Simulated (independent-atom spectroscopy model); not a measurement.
Simulated microprobe data: single-scattering Monte Carlo (8000 tracks, Dirac elastic cross sections, Joy-Luo stopping), k-ratios against notional pure-element standards, absorption on the way out, no fluorescence or Coster-Kronig feeding. H to Be give no line.

**Question.** At 20 keV and take-off angle 40° a compound of density 8.518 g/cm³ gives the k-ratios Ta Lα 0.475, Ga Kα 0.0534, Se Lα 0.368. It holds only these elements. What is its simplest formula?

**Answer.** The composition follows by iterating the matrix correction: Ta₄GaSe₈, with mass fractions Ta 50.8 %, Ga 4.9 %, Se 44.3 %. The matrix corrections, mass fraction over k-ratio, are Ta 1.07, Ga 0.92, Se 1.20; the escaping fractions of the generated X-rays are Ta 0.96, Ga 0.97, Se 0.51.

Run: 0.85 s of CPU time on 1 thread of Intel(R) Xeon(R) Processor @ 2.60GHz (shared host), peak memory 0.87 GiB. The time includes the standards where they had not yet been cached.
